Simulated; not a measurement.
hypothetical InSb (rock salt)

```
InSb
1.0
    0.00000     3.01730     3.01730
    3.01730     0.00000     3.01730
    3.01730     3.01730     0.00000
Sb In
1 1
Direct
  0.00000   0.00000   0.00000
  0.50000   0.50000   0.50000
```

The relaxed cell is deformed in two ways at once: its volume V is scaled, and at that volume it is stretched along z (the c axis of the conventional cell) so that c/a changes. Fractional atomic positions are held.

Computed with PBEsol (plane waves to 420 eV, PAW, scalar-relativistic). k mesh 13×13×13 (Γ-centred), Fermi-Dirac smearing 0.05 eV. Compression counts positive. With partly filled bands, the response to shear is sensitive to the k mesh, so small differences along c/a are uncertain. InSb was placed on the rocksalt prototype; in this space group it isn't among the measured cells at hand, so it is a hypothetical phase, unless it forms under other conditions; the measured ambient cells at hand have space group No. 216. InSb was relaxed with its symmetry unable to fall. Spin-orbit coupling is left out, though Sb is heavy.

At one point of the scan the stress tensor (GPa) is:

```
   -1.4      0.0      0.0
    0.0     -1.4      0.0
    0.0      0.0     -1.4
```

**Question.** Which point is it?
(A) V/V₀ = 1.027, (c/a)/(c/a)₀ = 0.960
(B) V/V₀ = 1.027, (c/a)/(c/a)₀ = 1.040
(C) V/V₀ = 1.053, (c/a)/(c/a)₀ = 1.000
(D) V/V₀ = 1.027, (c/a)/(c/a)₀ = 1.000

**Answer.** D, V/V₀ = 1.027, (c/a)/(c/a)₀ = 1.000

(A scan under strain: stresses follow from slopes of the energy per volume, elastic moduli from its curvatures.)
